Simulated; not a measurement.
YN (rock salt, Fm-3m) at seven volumes, the unnamed program at the HSE06 level (PAW), scaled uniformly. One row is withheld.

| V (Å³/atom) | P (GPa) |
|---|---|
| 13.235 | 19.81 |
| 13.671 | 12.16 |
| 14.108 | 5.62 |
| 14.544 | 0.02 |
| 14.980 | -4.76 |
| 15.416 | -8.86 |
| 15.853 | ? |

Problem. Fit the shown pressures and predict the withheld one.

Solution. P = (3/2)B₀(x^(7/2) − x^(5/2))[1 + (3/4)(B′ − 4)(x − 1)] with x = (V₀/V)^(2/3). Least squares on the six rows gives V₀ = 14.546 Å³/atom, B₀ = 172 GPa, B′ = 4.17. At V = 15.853, x = 0.9443 and P = -12.37 GPa. The run itself gave -12.37 GPa.

The cell was relaxed with HSE06 under the symmetry of its start. The run is not spin-polarised.

Potentials: the earlier of the program's two PAW sets.
